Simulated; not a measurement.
Formation energies at 0 K from plane-wave PAW r²SCAN, against the elements in the same set-up, with no fitted corrections:

```json
[
 {"phase": "Al3Ni2, La2O3 or Ni2Al3 type", "ΔH_f (eV/atom)": "-0.643"},
 {"phase": "AlNi3, Cu3Au type", "ΔH_f (eV/atom)": "-0.425"},
 {"phase": "AlNi, CsCl type", "ΔH_f (eV/atom)": "-0.677"}
]
```

### Question
Is AlNi, CsCl type stable against these phases and the elements?

### Answer
The lowest competing mixture is 0.71 Al3Ni2 + 0.29 AlNi3 (fractions of atoms) at -0.581 eV/atom, so it lies 96 meV/atom below it and is stable within this set. The full set behind this holds at least three quarters of the ordered compounds of these elements in the selection from the Crystallography Open Database that was checked; others could change the result.

Spin orders computed, not proven ground states: AlNi3, Cu3Au type ferromagnetic. Standing as an ambient phase not checked: Al3Ni2, La2O3 or Ni2Al3 type. Began spin-polarised and lost the moments: AlNi, CsCl type. All cells were relaxed under the symmetry of their starts (and spin orders); stability against distortions was not tested throughout. Rows with no word on spin ran without spin polarisation.

Potentials: the later of the program's two PAW sets.

Formation energies count from the lowest solids of the elements computed at the same level, not from gases.
